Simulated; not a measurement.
Question: Monolayer ScGe$_{2}$P$_{4}$ (MA2Z4 (octahedral core, outer Z over the far inner Z)-type, P-3m1 in the vacuum cell, 7 atoms) is relaxed with PBE in a plane-wave PAW code. What in-plane lattice and thickness result?

Answer: a = 3.686 Å; 9.77 Å between the outermost nuclei.

Electronic character: metallic. Work function: 5.58 eV. Gap with spin–orbit coupling: none. Highest zone-centre frequency: 407 cm⁻¹. Dynamical stability at Γ: no clearly imaginary mode.

The layer was typed in or built on a layer type; whether it exists free-standing was not checked. The cell was relaxed with PBE under the symmetry of its start. The workflow began spin-polarised and lost its moments. The cell computed holds a single Sc atom, so no antiferromagnetic order was within reach. As this level gives no gap, phonon frequencies hold no LO–TO term and depend on the k-mesh and smearing (Fermi–Dirac, 0.1 eV here). Spin–orbit coupling is left out wherever it is not named.

Potentials: the later of the program's two PAW sets.
